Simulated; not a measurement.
## C as a free-standing sheet: computed properties

C:
```
CELL_PARAMETERS angstrom
      6.84931     0.00000     0.00000
     -3.42466     5.93168     0.00000
      0.00000     0.00000    26.00000
ATOMIC_POSITIONS crystal
  C  0.20679 0.00000 0.50000
  C  0.20679 0.20679 0.50000
  C  0.00000 0.20679 0.50000
  C  0.79321 0.00000 0.50000
  C  0.79321 0.79321 0.50000
  C  0.00000 0.79321 0.50000
  C  0.41150 0.00000 0.50000
  C  0.41150 0.41150 0.50000
  C  0.00000 0.41150 0.50000
  C  0.58850 0.00000 0.50000
  C  0.58850 0.58850 0.50000
  C  0.00000 0.58850 0.50000
```
Free-standing layer in the xy plane with vacuum along z and no interaction between images.

Method: the unnamed program at the r²SCAN+D4 level (PAW). Lattice and atoms are relaxed at this level; other levels are named.

**Structure**

```yaml
In-plane lattice: a = 6.849 Å
distance_between_the_outermost_nuclei: 0.00 Å
```

**Electronic structure**

```yaml
band_gap: 0.57 eV (direct)
valence_band_maximum: at M
conduction_band_minimum: at M
Ionisation potential (Kohn–Sham): 5.35 eV
Electron affinity (Kohn–Sham): 4.78 eV
Electron effective mass, in the valley at M: 0.084 along x, 0.19 along y (mₑ)
Hole effective mass, in the valley at M: 0.087 along x, 0.20 along y (mₑ)
HSE06 gap on the r²SCAN+D4 cell: 0.98 eV
HSE06 ionisation potential: 5.61 eV
```

Space group P6/mmm (γ-graphyne-type). The layer was typed in or built on a layer type; whether it exists free-standing was not checked. It is flat by the symmetry kept. Symmetry was held in the r²SCAN+D4 relaxation; whether a distortion lowers the energy is not shown.

Potentials: the later of the program's two PAW sets.
